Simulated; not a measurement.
Input:

Input:
```yaml
crystal:
  lattice:
    - [3.3595153664, 0.0, 0.0]
    - [-1.6797576832, 2.9094256517, 0.0]
    - [0.0, 0.0, 5.3382754894]
  atoms:
    - { symbol: Zr, position: [0.3333333333, 0.6666666667, 0.25] }
    - { symbol: Zr, position: [0.6666666667, 0.3333333333, 0.75] }
    - { symbol: C, position: [0.0, 0.0, 0.0] }
    - { symbol: C, position: [0.0, 0.0, 0.5] }
kpoints:
  mp_grid: { grid: [14, 14, 8] }
hamiltonian:
  xc: r2scan
  pseudopotentials: { kind: paw }
scf:
  occupations: { method: gaussian, width: 0.05 }
relax:
  f_tol: 0.002
  max_steps: 60
  cell: { stress_tol: 0.015 }
output: { eigenvalues: true }
```

Output (shortened):

```
Pseudopotential: Zr, paw, valence charge 12
Pseudopotential: C, paw, valence charge 4
Functional definition: r2SCAN
Crystal: 4 atoms, lattice volume = 52.178 Å³
Basis set: ecut = 500 eV, 1327 PW (Γ), exchange–correlation on 100×100×160 points (64 copies of the dense FFT grid, shifted against one another)
Bands: 20, of which v1, the nominal top of the filled ones, is band 16 counted from 1 (15 counted from 0)
Symmetry: 24 space group operations
Space group: P63/mmc (ITA 194), of the structure as read, at distance tolerance 3.7e-5 Å
k-points: 120 of 1568
SCF 1 converged in 7 iterations: F = -8896.617809 eV  dr2 = 6.87e-8
relax step   1: F+E_penalty+E_count = -8896.61780939 eV  Δ(F+E_penalty+E_count) = +0.000e0 eV  max|allowed force component| = 1.989e-16 eV/Å  Δτ_max = 0.0000 Å  P = -0.053 GPa  Ω = 52.178 Å³  (7 SCF iters, dr2 threshold 1.00e-7 eV, accepted)
Crystal: 4 atoms, lattice volume = 52.152 Å³
Basis set: ecut = 500 eV, 1339 PW (Γ), exchange–correlation on 100×100×160 points (64 copies of the dense FFT grid, shifted against one another)
SCF 2 converged in 5 iterations: F = -8896.616968 eV  dr2 = 1.11e-7
relax step   2: F+E_penalty+E_count = -8896.61696777 eV  Δ(F+E_penalty+E_count) = +8.416e-4 eV  max|allowed force component| = 3.886e-16 eV/Å  Δτ_max = 0.0000 Å  P = -0.016 GPa  Ω = 52.152 Å³  energy of the carried Pulay correction = +1.848e-5 eV  (5 SCF …
Crystal: 4 atoms, lattice volume = 52.154 Å³
Basis set: ecut = 500 eV, 1315 PW (Γ), exchange–correlation on 100×100×160 points (64 copies of the dense FFT grid, shifted against one another)
the search or the solves at the SCF's close seem to have found levels that the self-consistency loop had missed (the run counts 2) …
SCF 3 converged in 8 iterations: F = -8896.618419 eV  dr2 = 2.44e-12
relax step   3: F+E_penalty+E_count = -8896.61841871 eV  Δ(F+E_penalty+E_count) = -6.093e-4 eV  max|allowed force component| = 4.811e-16 eV/Å  Δτ_max = 0.0000 Å  P = +0.022 GPa  Ω = 52.154 Å³  energy of the carried Pulay correction = +1.431e-5 eV  (8 SCF iters, accepted)
Crystal: 4 atoms, lattice volume = 52.169 Å³
the search or the solves at the SCF's close seem to have found levels that the self-consistency loop had missed (the run counts 2) …
SCF 4 converged in 4 iterations: F = -8896.618453 eV  dr2 = 1.46e-8
relax step   4: F+E_penalty+E_count = -8896.61845271 eV  Δ(F+E_penalty+E_count) = -3.400e-5 eV  max|allowed force component| = 7.344e-17 eV/Å  Δτ_max = 0.0000 Å  P = -0.037 GPa  Ω = 52.169 Å³  energy of the carried Pulay correction = +6.192e-6 eV  (4 SCF …
Crystal: 4 atoms, lattice volume = 52.160 Å³
SCF 5 converged in 5 iterations: F = -8896.618459 eV  dr2 = 2.63e-10
relax step   5: F+E_penalty+E_count = -8896.61845863 eV  Δ(F+E_penalty+E_count) = -5.922e-6 eV  max|allowed force component| = 4.996e-16 eV/Å  Δτ_max = 0.0000 Å  P = +0.003 GPa  Ω = 52.160 Å³  energy of the carried Pulay correction = +1.088e-5 eV  (5 SCF …
Crystal: 4 atoms, lattice volume = 52.160 Å³
SCF 6 converged in 6 iterations: F = -8896.618450 eV  dr2 = 5.38e-13
relax step   6: F+E_penalty+E_count = -8896.61844982 eV  Δ(F+E_penalty+E_count) = +8.815e-6 eV  max|allowed force component| = 4.788e-16 eV/Å  Δτ_max = 0.0000 Å  P = +0.003 GPa  Ω = 52.160 Å³  stress off target by 3.94e-3 GPa  SCF on the basis re-selected at …
SCF converged after 6 iterations
Stability not checked: this state was not tested for a lower state beside it, because too few of the mixer's solves of this state at the end of the SCF gave a …
Free energy (F): -8896.618450 eV
Harris-Foulkes:  -8896.618450 eV  (|F-HF|=1.82e-12)
Internal energy: -8896.618117 eV  (E = F + TS)
E sigma→0 (E₀):  -8896.618283 eV
Entropy (-TS):   -0.000333 eV (-0.083 meV/atom)
Fermi energy:    15.401699 eV
--- Per-component energies (eV) ---
  E_band       = -120.610802
  E_kinetic    = 843.162656
  E_local      = -1196.652973  (includes V_loc(G=0)·N_el)
  E_nonlocal   = 207.760620
  E_hartree    = 360.740586
  E_xc         = -408.978419
  E_vxc        = -556.116183  (∫ρ·V_xc dr)
  E_paw        = -6141.088217  (= ΣΔE_a)
  E_vpaw       = -171.678732  (= ΣTr[D̂ρ^β])
  E_aug_tail   = 0.000027  (compensation charges beyond the density's cutoff)
  E_vtau       = 31.432604  (kinetic-family band-sum trace: ∫τ·v_τ [+ j·A + Jᵃ·Aᵃ] dr)
  E_ewald      = -2561.183366
  E_core_change = -0.379031  (= ΣΔE_core)
  E_smearing   = -0.000333  (= −TS)
  E_closure    = 0.000000  (closes the sum)
  Σ components = -8896.618450   (vs F -8896.618450, Δ=0.00e0)
--- Forces (eV/Å), atoms counted from 1 ---
  atom   1  Zr     0.00000000     0.00000000     0.00000000
  atom   2  Zr     0.00000000     0.00000000     0.00000000
  atom   3  C      0.00000000     0.00000000     0.00000000
  atom   4  C      0.00000000     0.00000000     0.00000000
  max |Σ_I F_I| component: 7.40e-17 eV/Å
--- Stress (GPa, compression-positive) ---
        0.002676       0.000000       0.000000
        0.000000       0.002676       0.000000
        0.000000       0.000000       0.003945
  P = ⅓ Tr σ = 0.0031 GPa (0.031 kbar)
--- Band table (eV; the first three rows and the last of 120) ---
  k-point 0: bands = ["-34.9083", "-34.7895", "-12.7973", "-12.0345", "-12.0345", "-11.9431", "-11.9431", "-11.8719", "2.5440", "6.2698", "9.0262", "12.2164", "12.2164", "13.9203", "13.9203", "16.2761", "16.5891", "16.5891", "17.0479", "17.0479"]
  k-point 1: bands = ["-34.9038", "-34.7941", "-12.7647", "-12.0310", "-12.0310", "-11.9465", "-11.9465", "-11.9101", "2.6416", "5.9740", "9.3754", "12.2301", "12.2301", "13.7283", "13.7283", "15.7060", "16.8935", "16.8935", "17.2000", "17.2000"]
  k-point 2: bands = ["-34.8911", "-34.8071", "-12.6708", "-12.0211", "-12.0211", "-12.0176", "-11.9565", "-11.9565", "2.9263", "5.3382", "10.1769", "12.2837", "12.2837", "13.3306", "13.3306", "14.6331", "17.6065", "17.6065", "17.6302", "17.6302"]
  k-point 119: bands = ["-34.7788", "-34.7788", "-12.5761", "-12.5761", "-12.4364", "-12.4364", "-12.0026", "-12.0026", "4.8196", "4.8196", "10.5070", "10.5070", "12.7858", "12.7858", "13.1829", "13.1829", "17.0000", "17.0000", "18.6682", "18.6682"]
--- Relaxed structure (5 steps of the walk, 4 accepted, 1 SCFs on fresh bases) ---
  F+E_penalty+E_count = -8896.61844982 eV   max|allowed force component| = 4.788e-16 eV/Å   (the final SCF, on the basis selected at the relaxed cell)
  cell:  # Å, volume = 52.1600 Å³
    - [3.3647596011828975, 0.0, 0.0]
    - [-1.6823798005914488, 2.9139672922519857, -1.0184229399812833e-19]
    - [0.0, -1.8686238691688043e-19, 5.3198437511126215]
  atoms:
    - { symbol: Zr, position: [0.33333333333333326, 0.6666666666666666, 0.25000000000000006] }
    - { symbol: Zr, position: [0.6666666666666666, 0.33333333333333326, 0.7500000000000001] }
    - { symbol: C, position: [0.0, 0.0, 0.0] }
    - { symbol: C, position: [0.0, 0.0, 0.5000000000000001] }
```

Cost: roughly 100 core-seconds on shared cores.

Space group P6_3/mmc (NiAs type). The workflow started from a Materials Project entry (that database holds measured and hypothetical structures alike); the Crystallography Open Database copy checked does not list it. It is not the phase usual at ambient conditions (space group No. 225). The cell was relaxed with r²SCAN under the symmetry of its start; its stability against distortions is not shown here. The run is not spin-polarised. Scalar-relativistic: spin–orbit coupling is off unless named, which matters more the heavier the elements.

Potentials: the later of the program's two PAW sets.

The program is a plane-wave DFT code.
